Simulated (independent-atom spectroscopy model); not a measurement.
Simulated ion backscattering from a thin film (Rutherford cross sections with L'Ecuyer screening, mean atomic weights, no energy loss or resonances); ideal resolution, and atoms about as light as the ion give no peak. Conditions: 2 MeV ⁴He ions, scattering angle 170°.

Question: Which composition gives this spectrum?

| energy (keV) | relative intensity |
| --- | --- |
| 725 | 4.5 |
| 1709 | 43.3 |
| 1816 | 100.0 |

In this model the signal per atom, relative to the largest, is 0.0127 for the peak at 725, 0.433 for the peak at 1709, 1.00 for the peak at 1816.

A. Ho₂Ru₂O₅
B. Ho₂Ru₃O₈
C. Ho₂Ru₃O₉
D. Ho₂Ru₂O₇

Answer: D. Assignments: 725 O, 1709 Ru, 1816 Ho. Intensity over signal per atom gives O 4.5/0.0127 ≈ 350, Ru 43.3/0.433 ≈ 100, Ho 100.0/1.00 ≈ 100, in the ratio 7 : 2 : 2.
